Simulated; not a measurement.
MoRu: distorted cells

Level of theory: DFT PBE, scalar-relativistic, plane waves, PAW.

Plane waves to 420 eV, a k mesh through Γ of 18×18×10 on the computed 2-atom cell and Gaussian smearing (0.10 eV); no spin polarisation.

Reference cell:

```yaml
crystal:
  lattice:
    - [2.77741, 0.00000, 0.00000]
    - [-1.38871, 2.40531, 0.00000]
    - [0.00000, 0.00000, 4.46371]
  atoms:
    - { symbol: Mo, position: [0.66667, 0.33333, 0.00000] }
    - { symbol: Ru, position: [0.33333, 0.66667, 0.50000] }
```

Each variant moves atoms of this cell by the vectors given, if any (Å), and then applies a symmetric strain (tensor components, Cartesian axes). The reference cell isn't relaxed at this level. Energies are per atom at zero smearing, counted from the lowest variant. Pressure is positive in compression.

1. strain (xx yy zz yz xz xy, %) 2.00 2.00 -7.00 0.00 0.00 0.00
2. strain (xx yy zz yz xz xy, %) 0.00 0.00 -1.50 0.00 0.00 0.00; moves: Mo1 (0.000, 0.000, -0.250); Ru2 (0.000, 0.000, 0.250)
3. strain (xx yy zz yz xz xy, %) -4.67 -4.67 1.33 0.00 0.00 0.00
4. strain (xx yy zz yz xz xy, %) 4.48 4.48 -4.52 0.00 0.00 0.00
5. strain (xx yy zz yz xz xy, %) -1.86 -1.86 -7.86 0.00 0.00 0.00

```tsv
result	ΔE (meV/atom)	P (GPa)	largest force (eV/Å)
A	536.4	35.14	6.44
B	3.6	-10.23	0.00
C	126.9	40.52	0.00
D	26.3	24.56	0.00
E	0.0	9.60	0.00
```

(1) Which variant gave which result?

Answers

(1) A is 2, B is 4, C is 5, D is 3, E is 1.

Run times: 5 timed runs behind this (PBE single point; inputs of 2 atoms) needed 4.8 to 9.2 s of wall time each (median 5.6 s), on one thread (processor not recorded). Launch command: `dft run input.yaml --threads 1 --pin off --max-ram 1331MiB --backend cpu --events-out ev --progress --plain --runs-dir out`. The program was a development build.
